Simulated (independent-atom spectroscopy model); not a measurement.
# Microprobe k-ratios of Na₂OsO₄

Material: Na₂OsO₄, density 6.07 g/cm³ (from a DFT-relaxed cell). k-ratios are calculated against notional pure-element standards by Monte Carlo with 8000 tracks; absorption is included, secondary fluorescence is not, and H to Be give no line. Absorption of lines under 1 keV comes from tables that are poor there, so their k-ratios are uncertain by tens of per cent; lines near an edge of the matrix are ill-defined too.

Beam 10 keV at normal incidence, take-off angle 40°.

```
 line  mass share (%)  k-ratio  k / mass fraction  escaping fraction  mean depth (nm)
Na Kα            15.3    0.131               0.85               0.64              160
Os Mα            63.4    0.511               0.81               0.86              150
 O Kα            21.3    0.154               0.72               0.44              160
```

Run: 0.35 s of CPU time on 1 thread of Intel(R) Xeon(R) Processor @ 2.60GHz (shared host), peak memory 0.87 GiB. The time includes the standards where they had not yet been cached.
